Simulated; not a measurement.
Input:

Input:
```yaml
crystal:
  lattice:
    - [6.6462790011, 0.0, 0.0]
    - [0.0, 6.6462790011, 0.0]
    - [0.0, 0.0, 6.6462790011]
  atoms:
    - { symbol: Bi, position: [0.3669164133, 0.3669164133, 0.3669164133] }
    - { symbol: Bi, position: [0.1330835867, 0.6330835867, 0.8669164133] }
    - { symbol: Bi, position: [0.8669164133, 0.1330835867, 0.6330835867] }
    - { symbol: Bi, position: [0.6330835867, 0.8669164133, 0.1330835867] }
    - { symbol: Te, position: [0.6266145397, 0.6266145397, 0.6266145397] }
    - { symbol: Te, position: [0.8733854603, 0.3733854603, 0.1266145397] }
    - { symbol: Te, position: [0.1266145397, 0.8733854603, 0.3733854603] }
    - { symbol: Te, position: [0.3733854603, 0.1266145397, 0.8733854603] }
    - { symbol: Pd, position: [0.0058534303, 0.0058534303, 0.0058534303] }
    - { symbol: Pd, position: [0.4941465697, 0.9941465697, 0.5058534303] }
    - { symbol: Pd, position: [0.5058534303, 0.4941465697, 0.9941465697] }
    - { symbol: Pd, position: [0.9941465697, 0.5058534303, 0.4941465697] }
kpoints:
  mp_grid: { grid: [6, 6, 6] }
basis: { xc_grid: 2 }
hamiltonian:
  xc: pbesol
  pseudopotentials: { kind: paw }
scf:
  occupations: { method: gaussian, width: 0.05 }
relax:
  f_tol: 0.002
  max_steps: 60
  cell: { stress_tol: 0.008 }
output: { eigenvalues: true }
```

Output (shortened):

```
Pseudopotential: Bi, paw, valence charge 15
Pseudopotential: Te, paw, valence charge 16
Pseudopotential: Pd, paw, valence charge 18
Functional definition: PBEsol
Crystal: 12 atoms, lattice volume = 293.586 Å³
Basis set: ecut = 420 eV, 5743 PW (Γ), exchange–correlation on 90×90×90 points (8 copies of the dense FFT grid, shifted against one another)
Bands: 118, of which v1, the nominal top of the filled ones, is band 98 counted from 1 (97 counted from 0)
Symmetry: 12 space group operations
Space group: P213 (ITA 198), of the structure as read, at distance tolerance 6.6e-5 Å
k-points: 24 of 216 (time reversal used)
SCF 1 converged in 7 iterations: F = -104204.973473 eV  dr2 = 5.29e-8
relax step   1: F+E_penalty+E_count = -104204.97347290 eV  Δ(F+E_penalty+E_count) = +0.000e0 eV  max|allowed force component| = 4.228e-3 eV/Å  Δτ_max = 0.0000 Å  P = -0.027 GPa  Ω = 293.586 Å³  (7 SCF iters, dr2 threshold 1.00e-7 eV, accepted)
Crystal: 12 atoms, lattice volume = 293.364 Å³
SCF 2 converged in 7 iterations: F = -104204.973463 eV  dr2 = 4.01e-10
relax step   2: F+E_penalty+E_count = -104204.97346296 eV  Δ(F+E_penalty+E_count) = +9.941e-6 eV  max|allowed force component| = 8.641e-3 eV/Å  Δτ_max = 0.0060 Å  P = +0.055 GPa  Ω = 293.364 Å³  energy of the carried Pulay correction = +5.485e-5 eV  (7 SCF …
Crystal: 12 atoms, lattice volume = 293.571 Å³
SCF 3 converged in 9 iterations: F = -104204.973530 eV  dr2 = 8.95e-13
relax step   3: F+E_penalty+E_count = -104204.97352984 eV  Δ(F+E_penalty+E_count) = -5.694e-5 eV  max|allowed force component| = 5.925e-4 eV/Å  Δτ_max = 0.0026 Å  P = -0.016 GPa  Ω = 293.571 Å³  energy of the carried Pulay correction = +3.738e-6 eV  (9 SCF iters, accepted)
Crystal: 12 atoms, lattice volume = 293.505 Å³
SCF 4 converged in 6 iterations: F = -104204.973549 eV  dr2 = 3.25e-11
relax step   4: F+E_penalty+E_count = -104204.97354860 eV  Δ(F+E_penalty+E_count) = -1.877e-5 eV  max|allowed force component| = 9.138e-4 eV/Å  Δτ_max = 0.0003 Å  P = +0.002 GPa  Ω = 293.505 Å³  energy of the carried Pulay correction = +2.003e-5 eV  (6 SCF …
Crystal: 12 atoms, lattice volume = 293.505 Å³
SCF 5 converged in 8 iterations: F = -104204.973538 eV  dr2 = 6.93e-15
relax step   5: F+E_penalty+E_count = -104204.97353781 eV  Δ(F+E_penalty+E_count) = +1.080e-5 eV  max|allowed force component| = 9.134e-4 eV/Å  Δτ_max = 0.0000 Å  P = +0.002 GPa  Ω = 293.505 Å³  stress off target by 1.75e-3 GPa  SCF on the basis re-selected …
SCF converged after 8 iterations
Stability not checked: this state was not tested for a lower state beside it, because too few of the mixer's solves of this state at the end of the SCF gave a …
Free energy (F): -104204.973538 eV
Harris-Foulkes:  -104204.973538 eV  (|F-HF|=2.91e-11)
Internal energy: -104204.965622 eV  (E = F + TS)
E sigma→0 (E₀):  -104204.969580 eV
Entropy (-TS):   -0.007915 eV (-0.660 meV/atom)
Fermi energy:    13.312248 eV
--- Per-component energies (eV) ---
  E_band       = -2079.974522
  E_kinetic    = 3997.586683
  E_local      = -19663.082923  (includes V_loc(G=0)·N_el)
  E_nonlocal   = 1896.208443
  E_hartree    = 8765.095362
  E_xc         = -1769.238150
  E_vxc        = -1843.608336  (∫ρ·V_xc dr)
  E_paw        = -75122.221128  (= ΣΔE_a)
  E_vpaw       = -3997.267336  (= ΣTr[D̂ρ^β])
  E_aug_tail   = -0.001778  (compensation charges beyond the density's cutoff)
  E_ewald      = -22312.380497
  E_core_change = 3.068366  (= ΣΔE_core)
  E_smearing   = -0.007915  (= −TS)
  E_closure    = 0.000000  (closes the sum)
  Σ components = -104204.973538   (vs F -104204.973538, Δ=0.00e0)
--- Forces (eV/Å), atoms counted from 1 ---
  atom   1  Bi     0.00066427     0.00066427     0.00066427
  atom   2  Bi    -0.00066427    -0.00066427     0.00066427
  atom   3  Bi     0.00066427    -0.00066427    -0.00066427
  atom   4  Bi    -0.00066427     0.00066427    -0.00066427
  atom   5  Te    -0.00043982    -0.00043982    -0.00043982
  atom   6  Te     0.00043982     0.00043982    -0.00043982
  atom   7  Te    -0.00043982     0.00043982     0.00043982
  atom   8  Te     0.00043982    -0.00043982     0.00043982
  atom   9  Pd     0.00091342     0.00091342     0.00091342
  atom  10  Pd    -0.00091342    -0.00091342     0.00091342
  atom  11  Pd     0.00091342    -0.00091342    -0.00091342
  atom  12  Pd    -0.00091342     0.00091342    -0.00091342
  max |Σ_I F_I| component: 1.73e-16 eV/Å
--- Stress (GPa, compression-positive) ---
        0.001754       0.000000       0.000000
        0.000000       0.001754       0.000000
        0.000000       0.000000       0.001754
  P = ⅓ Tr σ = 0.0018 GPa (0.018 kbar)
--- Band table (eV; the first three rows and the last of 24) ---
  k-point 0: bands = ["-71.4539", "-71.4539", "-71.4539", "-71.4539", "-37.2462", "-37.2462", "-37.2462", "-37.2459", "-37.2459", "-37.2459", "-37.2459", "-37.2459", "-37.1702", "-37.1701", "-37.1701", "-37.1701", "-23.8000", "-23.7994", "-23.7994", …
  k-point 1: bands = ["-71.4539", "-71.4539", "-71.4539", "-71.4539", "-37.2462", "-37.2462", "-37.2462", "-37.2459", "-37.2459", "-37.2459", "-37.2459", "-37.2459", "-37.1702", "-37.1701", "-37.1701", "-37.1701", "-23.8000", "-23.7995", "-23.7994", …
  k-point 2: bands = ["-71.4539", "-71.4539", "-71.4539", "-71.4539", "-37.2461", "-37.2461", "-37.2461", "-37.2460", "-37.2459", "-37.2459", "-37.2459", "-37.2459", "-37.1702", "-37.1701", "-37.1701", "-37.1701", "-23.7999", "-23.7997", "-23.7993", …
  k-point 23: bands = ["-71.4539", "-71.4539", "-71.4539", "-71.4539", "-37.2461", "-37.2461", "-37.2461", "-37.2461", "-37.2459", "-37.2459", "-37.2459", "-37.2459", "-37.1701", "-37.1701", "-37.1701", "-37.1701", "-23.7996", "-23.7996", "-23.7996", …
--- Relaxed structure (4 steps of the walk, 3 accepted, 1 SCFs on fresh bases) ---
  F+E_penalty+E_count = -104204.97353781 eV   max|allowed force component| = 9.134e-4 eV/Å   (the final SCF, on the basis selected at the relaxed cell)
  cell:  # Å, volume = 293.5050 Å³
    - [6.645665849613395, 0.0, 0.0]
    - [0.0, 6.645665849613395, 2.4742020551057875e-54]
    - [0.0, 2.721622260616366e-54, 6.645665849613395]
  atoms:
    - { symbol: Bi, position: [0.36711939334743765, 0.36711939334743765, 0.36711939334743765] }
    - { symbol: Bi, position: [0.1328806066525623, 0.6328806066525622, 0.8671193933474376] }
    - { symbol: Bi, position: [0.8671193933474376, 0.1328806066525623, 0.6328806066525622] }
    - { symbol: Bi, position: [0.6328806066525622, 0.8671193933474376, 0.1328806066525623] }
    - { symbol: Te, position: [0.6267327194969251, 0.6267327194969251, 0.6267327194969251] }
    - { symbol: Te, position: [0.8732672805030747, 0.3732672805030747, 0.1267327194969252] }
    - { symbol: Te, position: [0.1267327194969252, 0.8732672805030747, 0.3732672805030747] }
    - { symbol: Te, position: [0.3732672805030747, 0.1267327194969252, 0.8732672805030747] }
    - { symbol: Pd, position: [0.005676882908507227, 0.005676882908507227, 0.005676882908507227] }
    - { symbol: Pd, position: [0.4943231170914927, 0.9943231170914928, 0.5056768829085071] }
    - { symbol: Pd, position: [0.5056768829085071, 0.4943231170914927, 0.9943231170914928] }
    - { symbol: Pd, position: [0.9943231170914928, 0.5056768829085071, 0.4943231170914927] }
```

Cost: roughly 6 core-minutes on shared cores.

Space group P2_13. The first step of the workflow began from a Materials Project structure, measured or hypothetical; the Crystallography Open Database copy checked does not list it. Whether it is the stable phase at ambient conditions was not checked. The PBEsol relaxation kept the symmetry of its start; its stability against distortions is not shown here. The run is not spin-polarised. Scalar-relativistic: spin–orbit coupling is off unless named, which matters more the heavier the elements.

Potentials: the later of the program's two PAW sets.

The program is a plane-wave DFT code.
